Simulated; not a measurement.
An input:

Input:
```yaml
crystal:
  lattice:
    - [0.0, 3.1878867652, 3.1878867652]
    - [3.1878867652, 0.0, 3.1878867652]
    - [3.1878867652, 3.1878867652, 0.0]
  atoms:
    - { symbol: Sn, position: [0.0, 0.0, 0.0] }
    - { symbol: Te, position: [0.5, 0.5, 0.5] }
kpoints:
  mp_grid: { grid: [8, 8, 8] }
  band_path:
    path:
      - [[0.0, 0.0, 0.0], [0.5, 0.0, 0.5], [0.625, 0.25, 0.625]]  # Γ-X-U
      - [[0.375, 0.375, 0.75], [0.0, 0.0, 0.0], [0.5, 0.5, 0.5], [0.5, 0.25, 0.75], [0.5, 0.0, 0.5]]  # K-Γ-L-W-X
      - [VBM, CBM]
    npoints: 18
hamiltonian:
  xc: r2scan
  pseudopotentials: { paw: { folder: ./paw }, kind: paw }
scf:
  n_extra_bands: 8
  convergence: { dr2_threshold: 0.0000000001 }
  occupations: { method: fixed }
checkpoint: { write: static.run }
output:
  forces: true
  stress: true
  eigenvalues: true
  cutoff_correction: 700 eV
  dos:
    e_range: [-15.0, 12.0]
    de: 0.05
    nscf_kmesh: { grid: [11, 11, 11] }
    projected: { site_lists: { cell: [Sn, Te] } }
```

Task: How many symmetry operations and irreducible k-points will the run report?

Result: 48 operations, 29 of 512 k-points.

Task: With a cutoff of 500 eV, how many plane waves at Γ?

Result: 1639.

It took around 50 core-seconds (rough) on shared server cores.

Space group Fm-3m (rock salt). The r²SCAN relaxation kept the symmetry of its start. Scalar-relativistic: spin–orbit coupling is off unless named, which matters more the heavier the elements.

Potentials: the earlier of the program's two PAW sets. The files were generated under PBE; for other functionals the program regenerates the frozen cores, and for LDA and PBEsol the local potential too.

The program is a plane-wave DFT code.
